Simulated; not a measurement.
Question: Each is relaxed and computed with DFT-r²SCAN with PAW potentials. Which is the only metal?
A. La5Ge3, P6_3/mcm (La on 4d, La on 6g, Ge on 6g)
B. SiGe, Pmma (Si on 2e, Ge on 2f)
C. SiGe3, P-4m2 (Si on 1a, Ge on 2g, Ge on 1c)
D. LaOF, R-3m (La on 6c, O on 6c, F on 6c)

Answer: A, La5Ge3, P6_3/mcm (La on 4d, La on 6g, Ge on 6g). La5Ge3: metal; SiGe: gap 0.58 eV (indirect); SiGe3: gap 0.56 eV (indirect); LaOF: gap 4.67 eV. Typed or built starts, not in the databases checked: SiGe, Pmma (Si on 2e, Ge on 2f); SiGe3, P-4m2 (Si on 1a, Ge on 2g, Ge on 1c). Standing as an ambient phase not checked: La5Ge3, P6_3/mcm (La on 4d, La on 6g, Ge on 6g); LaOF, R-3m (La on 6c, O on 6c, F on 6c). All cells were relaxed under the symmetry of their starts (and spin orders); stability against distortions was not tested throughout. Scalar-relativistic: spin–orbit coupling is off unless named, which matters more the heavier the elements.

Potentials: the earlier of the program's two PAW sets. The files were generated under PBE; for other functionals the program regenerates the frozen cores, and for LDA and PBEsol the local potential too.
